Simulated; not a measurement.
**Exchange couplings of GdCd2 (P6/mmm)**

The source of the geometry is a structure from the Materials Project; atoms and cell stay fixed.

Functional, mesh and filling: LDA, 8×8×9 k mesh, Fermi–Dirac smearing of 0.03 eV. PAW means the program on its default frozen-core files. Site moments are integrated in spheres about the atoms.

The run was typed so:

```yaml
crystal:
  lattice:
    - [4.9646396048, 0.0, 0.0]
    - [-2.4823198024, 4.2995040184, 0.0]
    - [0.0, 0.0, 3.4808024]
  atoms:
    - { symbol: Gd, position: [0.0, 0.0, 0.0], spin: 7.0 }
    - { symbol: Cd, position: [0.6666666667, 0.3333333333, 0.5] }
    - { symbol: Cd, position: [0.3333333333, 0.6666666667, 0.5] }
magnetization:
  spin_polarized: true
kpoints:
  mp_grid: { grid: [8, 8, 9] }
  band_path:
    path:
      - [0.0, 0.0, 0.0]
      - [0.5, 0.0, 0.0]
      - [0.3333333333, 0.3333333333, 0.0]
      - [0.0, 0.0, 0.0]
      - [0.0, 0.0, 0.5]
      - [0.5, 0.0, 0.5]
      - [0.3333333333, 0.3333333333, 0.5]
      - [0.0, 0.0, 0.5]
      - [0.5, 0.0, 0.5]
    npoints: 8
scf:
  occupations: { method: fermi_dirac, width: 0.03 }
hamiltonian:
  xc: lda
  pseudopotentials: { kind: paw }
output:
  eigenvalues: false
  eigenstates:
    nscf_kmesh: { grid: [8, 8, 9] }
    top_band: c48
    exchange_couplings: { magnetic: [{ species: Gd }] }
```

Command: `dft run input.yaml --threads 2 --pin off --max-ram 6144MiB --backend cpu --events-out ev --progress --plain --runs-dir out`

Site moments (μB): Gd1 7.04, Cd2 0.00, Cd3 0.00. Cell moment 7.24 μB.

Couplings come from the force theorem (directions of the magnetic atoms constrained, all else relaxed) on a 8×8×9 mesh, with E = −Σ J e_i·e_j over ordered pairs of unit vectors, so positive J favours parallel moments.

```csv
pair,count,J PAW (meV)
Gd1–Gd at 3.48 Å,2,+3.46
Gd1–Gd at 4.96 Å,6,+0.83
Gd1–Gd at 6.06 Å,12,+0.58
Gd1–Gd at 6.96 Å,2,-1.01
Gd1–Gd at 8.55 Å,12,-0.04
Gd1–Gd at 8.60 Å,6,-0.34
Gd1–Gd at 9.28 Å,12,+0.05
Gd1–Gd at 9.93 Å,6,-0.21
```

The program reports that this state isn't the lowest of its own couplings. The gain of the softest rotation is smaller than what its band sum leaves out of a whole turn, though, so more bands could change its sign.

The couplings come from one mesh, and their convergence in k wasn't tested.

The PAW files were made with PBE; the program remakes their cores once for the run's functional and then keeps them frozen. Without U a semilocal functional puts the f levels too near the Fermi level, which can change moments and the order of magnetic states; site and cell moments are spin moments. Spin–orbit coupling is left out although heavy atoms are present. With open f shells a run can end in a state that isn't the lowest. None of this fixes the real material's magnetic order: only patterns that fit the cell were computed, at zero temperature, with a functional that can overstate moments.

Cost: the run behind this (3 atoms in its input) took 3.4 min (wall time) on 2 threads of Arm Neoverse V1, with a peak memory of 1.7 GiB. The host was shared, and the program was a development build.
